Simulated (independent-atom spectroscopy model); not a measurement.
# X-ray reflectivity of HfN / Al₂O₃

Model calculation of the specular X-ray reflectivity by Parratt recursion with Névot-Croce roughness and Henke factors; no beam divergence or background; θ is the grazing angle of incidence, not 2θ. Photon energy 8047.8 eV; layers from the top.

```
layer  density (g/cm³)  thickness (nm)  roughness of its top (nm)
  HfN            12.45            46.2                       0.56
Al₂O₃             3.95       substrate                       0.92
```

(θ (°), log₁₀ R): (0.070, -0.01), (0.090, -0.01), (0.110, -0.02), (0.130, -0.02), (0.150, -0.02), (0.170, -0.03), (0.190, -0.03), (0.210, -0.03), (0.230, -0.04), (0.250, -0.04), (0.270, -0.05), (0.290, -0.06), (0.310, -0.06), (0.330, -0.07), (0.350, -0.08), (0.370, -0.10), (0.390, -0.12), (0.410, -0.15), (0.430, -0.21), (0.450, -0.39), (0.470, -0.60), (0.490, -0.83), (0.510, -0.90), (0.530, -1.21), (0.550, -1.13), (0.570, -1.29), (0.590, -1.59), (0.610, -1.41), (0.630, -1.51), (0.650, -1.88), (0.670, -1.77), (0.690, -1.67), (0.710, -1.93), (0.730, -2.20), (0.750, -1.96), (0.770, -1.95), (0.790, -2.25), (0.810, -2.44), (0.830, -2.20), (0.850, -2.19), (0.870, -2.48), (0.890, -2.69), (0.910, -2.45), (0.930, -2.40), (0.950, -2.64), (0.970, -2.91), (0.990, -2.72), (1.010, -2.61), (1.030, -2.77), (1.050, -3.08)

The reflectivity stays below one half from 0.45° on. Away from its ends the grid shows 7 minima deeper than 0.02 in log₁₀ R, and log₁₀ R is -3.1 at 1.05°.
